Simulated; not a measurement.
Ti3F2N2:
```
CELL_PARAMETERS angstrom
      3.02535     0.00000     0.00000
     -1.51268     2.62003     0.00000
      0.00000     0.00000    41.00000
ATOMIC_POSITIONS crystal
  F  0.00000 0.00000 0.41234
  Ti 0.33333 0.66667 0.44324
  N  0.66667 0.33333 0.46942
  Ti 0.00000 0.00000 0.50000
  N  0.33333 0.66667 0.53058
  Ti 0.66667 0.33333 0.55676
  F  0.00000 0.00000 0.58766
```
Free-standing layer in the xy plane with vacuum along z and no interaction between images.

Relaxed with PBE.

**Question.** All from DFT-PBE with PAW potentials, unless another level is named. Give the dynamical stability at Γ.

**Answer.** no clearly imaginary mode.

**Question.** And the highest zone-centre frequency?

**Answer.** 16.28 THz.

Space group P-3m1 (M3X2T2 MXene-type). The layer was typed in or built on a layer type; whether it exists free-standing was not checked. The cell was relaxed with PBE under the symmetry of its start. No spin polarisation was allowed. Without spin polarisation and U, an open-shell compound can come out a false metal. As this level gives no gap, phonon frequencies hold no LO–TO term and depend on the k-mesh and smearing (Fermi–Dirac, 0.1 eV here).

Potentials: the later of the program's two PAW sets.
